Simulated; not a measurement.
One crystal and one scan (energy over volume and axial ratio) at two levels, PBEsol (plane waves to 420 eV, PAW, scalar-relativistic) and PBE (plane waves to 420 eV, PAW, scalar-relativistic), each from its own relaxed cell and on its own mesh. The cell shown is that of PBEsol.

CoPdO₂ (usually written PdCoO₂; delafossite type, space group R-3m)

```yaml
crystal:
  lattice:
    - [1.40743, 0.81258, 5.87743]
    - [-1.40743, 0.81258, 5.87743]
    - [0.00000, -1.62516, 5.87743]
  atoms:
    - { symbol: Pd, position: [0.00000, 0.00000, 0.00000] }
    - { symbol: Co, position: [0.50000, 0.50000, 0.50000] }
    - { symbol: O, position: [0.11259, 0.11259, 0.11259] }
    - { symbol: O, position: [0.88741, 0.88741, 0.88741] }
```

Two coordinates are scanned: the volume, and the ratio of the stretch along z (the conventional c axis) to the stretch across it. Atoms keep their fractional coordinates.

The energy includes the smearing's −TS. CoPdO2 is run without spin polarisation and with no Hubbard U. CoPdO2 was placed on the delafossite prototype, the structure in which this metallic oxide is known. CoPdO2 was relaxed with its symmetry unable to fall. As the atoms are clamped, bonds stretch with the cell, which overstates energies and stresses. With partly filled bands, the response to shear is sensitive to the k mesh, so small differences along c/a are uncertain. Percentages come from the unrounded values.

Results of PBEsol:

- Lattice constant a (Å): 2.815
- Lattice constant c (Å): 17.63
- Relaxed volume (Å³/atom): 10.08
- Modulus against c/a change at fixed volume, (3/4V)·∂²E/∂(ln c/a)² (fit, atoms clamped) (GPa): 190

Estimate the PBE values.


```
quantity                                                                                        PBE     PBEsol − PBE
--------------------------------------------------------------------------------------------  -----  ---------------
Lattice constant a (Å)                                                                        2.862  -0.047 (-1.6 %)
Lattice constant c (Å)                                                                        17.83   -0.20 (-1.1 %)
Relaxed volume (Å³/atom)                                                                      10.54   -0.46 (-4.4 %)
Modulus against c/a change at fixed volume, (3/4V)·∂²E/∂(ln c/a)² (fit, atoms clamped) (GPa)    170      +20 (+11 %)
```

PBEsol gives the higher value for: modulus against c/a change at fixed volume. PBEsol gives the lower value for: lattice constant a; lattice constant c; relaxed volume.

(A scan under strain: stresses follow from slopes of the energy per volume, elastic moduli from its curvatures.)
